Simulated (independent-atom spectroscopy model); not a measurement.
## Microprobe k-ratios of BaSrMnWO₆

Material: BaSrMnWO₆, density 6.6 g/cm³ (from a DFT-relaxed cell). k-ratios are calculated against notional pure-element standards by Monte Carlo with 8000 tracks; absorption is included, secondary fluorescence is not, and H to Be give no line. Absorption of lines under 1 keV comes from tables that are poor there, so their k-ratios are uncertain by tens of per cent; lines near an edge of the matrix are ill-defined too.

Beam 20 keV at normal incidence, take-off angle 40°.

```
 line  mass share (%)  k-ratio  k / mass fraction  escaping fraction  mean depth (nm)
Ba Lα            24.5    0.214               0.87               0.85              380
Sr Lα            15.7    0.121               0.77               0.55              430
Mn Kα             9.8   0.0956               0.97               0.89              360
 W Lα            32.9    0.281               0.86               0.95              310
 O Kα            17.1   0.0682               0.40               0.16              470
```

Run: 0.76 s of CPU time on 1 thread of Intel(R) Xeon(R) Processor @ 2.60GHz (shared host), peak memory 0.87 GiB. The time includes the standards where they had not yet been cached.
